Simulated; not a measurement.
An input:

Input:
```yaml
crystal:
  lattice:
    - [3.2061299879, 0.0, 0.0]
    - [-1.603064994, 2.7765900174, 0.0]
    - [0.0, 0.0, 38.0]
  periodic: [true, true, false]
  atoms:
    - { symbol: O, position: [0.3333333333, 0.6666666667, 0.4236547] }
    - { symbol: Ga, position: [0.6666666667, 0.3333333333, 0.4354234] }
    - { symbol: S, position: [0.6666666667, 0.3333333333, 0.4933682] }
    - { symbol: Ga, position: [0.0, 0.0, 0.5387735] }
    - { symbol: S, position: [0.3333333333, 0.6666666667, 0.5763453] }
kpoints:
  mp_grid: { grid: [12, 12, 1] }
hamiltonian:
  xc: r2scan
  dispersion: d4
  pseudopotentials: { kind: paw }
scf:
  occupations: { method: gaussian, width: 0.05 }
relax:
  f_tol: 0.02
  max_steps: 150
  cell: {}
output:
  eigenvalues: true
```

### Question
How many symmetry operations and irreducible k-points will the run report?

### Answer
6 operations, 19 of 144 k-points.

### Question
With a cutoff of 500 eV, how many plane waves at Γ?

### Answer
8557.

It took roughly 8 core-minutes on shared server cores.

Space group P3m1 (polar In2Se3 (zinc-blende-like, planes O-Ga-S-Ga-S)-type). The layer was typed in or built on a layer type; whether it exists free-standing was not checked. Symmetry was held in the r²SCAN+D4 relaxation; its stability against distortions is not shown here.

Potentials: the later of the program's two PAW sets.

The program is a plane-wave DFT code.
